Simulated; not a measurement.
The relaxed structure here is a generated cell of AlNi3: the first start was made by placing the elements on the sites of a structure type, and the end was not matched to a known phase here, so it may be hypothetical. Known forms of AlNi3 include space group No. 221.

A relaxed structure of AlNi$_{3}$. All values below come from PBE (plane waves to 420 eV, PAW, scalar-relativistic).

```cif
data_Al2Ni6
_chemical_formula_sum 'Al2 Ni6'
_space_group_name_H-M_alt 'P 1'
_space_group_IT_number 1
_cell_length_a 4.36674
_cell_length_b 4.36674
_cell_length_c 6.10490
_cell_angle_alpha 96.575
_cell_angle_beta 96.575
_cell_angle_gamma 119.296
loop_
_space_group_symop_operation_xyz
  'x, y, z'
loop_
_atom_site_label
_atom_site_type_symbol
_atom_site_fract_x
_atom_site_fract_y
_atom_site_fract_z
_atom_site_occupancy
Al1 Al 0.83091 0.16909 0.00000 1
Al2 Al 0.16909 0.83091 0.00000 1
Ni1 Ni 0.28126 0.28126 0.32623 1
Ni2 Ni 0.71874 0.71874 0.67377 1
Ni3 Ni 0.94595 0.61312 0.32788 1
Ni4 Ni 0.38688 0.05405 0.67212 1
Ni5 Ni 0.05405 0.38688 0.67212 1
Ni6 Ni 0.61312 0.94595 0.32788 1
```

Task: Determine the symmetry and give the standard cell with its independent sites.

Result: Space group C2/m (No. 12); a = 4.4131 Å, b = 7.5364 Å, c = 6.1049 Å, α = 90.00°, β = 103.10°, γ = 90.00°

```csv
atom,site,symmetry,x,y,z
Al,4g,2,0.0000,0.1691,0.0000
Ni,4i,m,0.2813,0.0000,0.3262
Ni,8j,1,0.2795,0.3336,0.3279
```

Task: Give the shortest distances between elements (the closest pairs, up to four, under 3.6 Å).

Result: Al–Ni 2.42 Å; Ni–Ni 2.51 Å; Al–Al 2.52 Å.

The volume per atom comes out as 12.36 Å³ and the band gap comes out as no gap (metallic). The magnetic moment is zero (the starting moments vanished).

No spin polarisation in the result: the starting moments vanished. A magnetic state may lie lower.

The run could not lose the symmetry of its start: the end is stationary, and may be a saddle point rather than a minimum.
